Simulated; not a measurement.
## Property card for MoSe2

MoSe2:
```xyz
3
Lattice="1.6413 0.9476 6.3303 -1.6413 0.9476 6.3303 0.0000 -1.8952 6.3303" Properties=species:S:1:pos:R:3 pbc="T T T"
Mo     0.0000     0.0000     6.3274
Se     0.0000     0.0000    10.9880
Se     0.0000     0.0000    14.3297
```

Space group R3m (No. 160); conventional cell a = b = 3.2826 Å, c = 18.9909 Å, α = β = 90.00°, γ = 120.00°.

Method: PBE+D3(BJ) (plane waves, PAW). Geometry: relaxed at this level of theory. Other levels are named where they apply.

**Cell and energy**

* **Volume per atom**: 19.69 Å³
* **Density**: 7.14 g/cm³
* **Formation energy from the elements (no fitted shifts)**: -0.68 eV/atom

**Electronic structure**

- Band gap: 0.74 eV (indirect)
- Valence-band maximum: at T
- Conduction-band minimum: on the Γ–S0 line, 56 % of the way from Γ (k = 0.000, 0.190, -0.190 in fractions of the reciprocal vectors) (6 equivalent valleys)
- Smallest direct gap on the standard path: 1.54 eV
- Electron effective mass: 0.47, 0.54, 0.72 mₑ (principal values)
- Hole effective mass: 0.73, 0.73, 1.6 mₑ (principal values)
- HSE06 gap on the PBE+D3(BJ) cell: 1.22 eV
- Gap with spin–orbit coupling: 0.72 eV
- Z2 indices of the occupied bands with spin–orbit coupling: 0;(000)

**Mechanics**

* **Bulk modulus (Birch–Murnaghan fit)**: 44.8 GPa
* **Pressure derivative B′**: 11.0
* **Elastic constants (relaxed ions, GPa)**: C11 = 186, C12 = 42.8, C13 = 17.9, C14 = 5.9, C33 = 57.8, C44 = 23.0
* **Mechanical stability**: stable (all eigenvalues of C positive)
* **Hill bulk and shear moduli**: 55.7 and 40.4 GPa
* **Young's modulus**: 97.5 GPa
* **Poisson's ratio**: 0.21
* **Debye temperature from the elastic constants**: 290 K
* **Piezoelectric stress constants (proper, relaxed ions, C/m²)**: e15 = e24 = 0.06, e16 = e21 = 0.61, e22 = -0.61, e33 = 0.16

**Dielectric response**

* **Electronic dielectric constant ε∞ (DFPT)**: 17.3 (xx = yy), 9.19 (zz)
* **Static dielectric constant ε0 (ions relaxed, cell fixed)**: 17.9 (xx = yy), 9.36 (zz)
* **Born charges (a third of the trace)**: Mo -1.57, Se +0.75 to +0.82 e

**Phonons**

- Highest zone-centre frequency (without LO–TO term) = 10.37 THz
- Zone-centre stability = no imaginary mode at Γ

**Charges**

- Bader charges = Mo +0.96, Se -0.48 e

The first step of the workflow began from a Materials Project structure, measured or hypothetical; the Crystallography Open Database copy checked does not list it. It is not the phase usual at ambient conditions (space group No. 194). The cell was relaxed with PBE+D3(BJ) under the symmetry of its start. No spin polarisation was allowed. Signs of piezoelectric constants follow the polarity of the cell as given. The references are the lowest solids computed at this level, not always the standard phases. Spin–orbit coupling is left out wherever it is not named.

Potentials: the later of the program's two PAW sets.
